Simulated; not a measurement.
# Two states of MnSe

```
Mn Se
1.0
     5.56586    2.78293    2.78293
     2.78293    5.56586    2.78293
     2.78293    2.78293    5.56586
Mn Se
2 2
Direct
  0.00000 0.00000 0.00000
  0.50000 0.50000 0.50000
  0.25000 0.25000 0.25000
  0.75000 0.75000 0.75000
```

Single point with r2SCAN. Cutoff 500 eV, PAW datasets, 6×6×6 Γ-centred k mesh, fermi-dirac filling (width 0.0117 eV).

State A: Mn1 up, Mn2 up (collinear spin). State B: Mn1 up, Mn2 down (collinear spin).

Task: Which state is lower, and how do they differ?

Result: State B is lower by 33.0 meV an atom at zero smearing.

```csv
state,free energy (meV/atom),largest moment in a small sphere (μB),net moment (μB/cell),gap on mesh (eV),pressure (GPa),largest force (eV/Å)
A,33.0,4.57,10.00,0.35,-3.4,0.00
B,0.0,4.46,0.00,1.70,-4.8,0.00
```

Origin: a known structure type with other elements, at an estimated volume, so it need not be a known compound.

Of two timed runs behind this (inputs of 4 atoms), the shorter needed 62 s of wall time and the longer 70 s, on one thread (processor not recorded). The program was a development build.
